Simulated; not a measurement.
hypothetical AlAs (wurtzite)

```
CELL_PARAMETERS angstrom
      4.00540     0.00000     0.00000
     -2.00270     3.46878     0.00000
      0.00000     0.00000     6.58887
ATOMIC_POSITIONS crystal
  Al 0.66667 0.33333 0.99977
  Al 0.33333 0.66667 0.49977
  As 0.66667 0.33333 0.62543
  As 0.33333 0.66667 0.12543
```

Two coordinates are scanned: the volume, and the ratio of the stretch along z (the conventional c axis) to the stretch across it. Atoms keep their fractional coordinates.

The numbers are results of r2SCAN (plane waves to 500 eV, PAW, scalar-relativistic), not measurements. k mesh 10×10×5 (Γ-centred), Fermi-Dirac smearing 0.05 eV. Compression counts positive. As the atoms are clamped, bonds stretch with the cell, which overstates energies and stresses. AlAs was placed on the wurtzite prototype; in this space group it isn't among the measured cells at hand, so it is a hypothetical phase, unless it forms under other conditions; the measured ambient cells at hand have space group No. 216. AlAs was relaxed with its symmetry unable to fall.

At one point of the scan the stress tensor (GPa) is:

```
   -8.2      0.0      0.0
    0.0     -8.2      0.0
    0.0      0.0     14.0
```

**Question.** Which point is it?
(A) V/V₀ = 0.960, (c/a)/(c/a)₀ = 0.940
(B) V/V₀ = 0.920, (c/a)/(c/a)₀ = 0.940
(C) V/V₀ = 1.040, (c/a)/(c/a)₀ = 1.000
(D) V/V₀ = 1.040, (c/a)/(c/a)₀ = 0.880

**Answer.** D, V/V₀ = 1.040, (c/a)/(c/a)₀ = 0.880

(A scan under strain: stresses follow from slopes of the energy per volume, elastic moduli from its curvatures.)
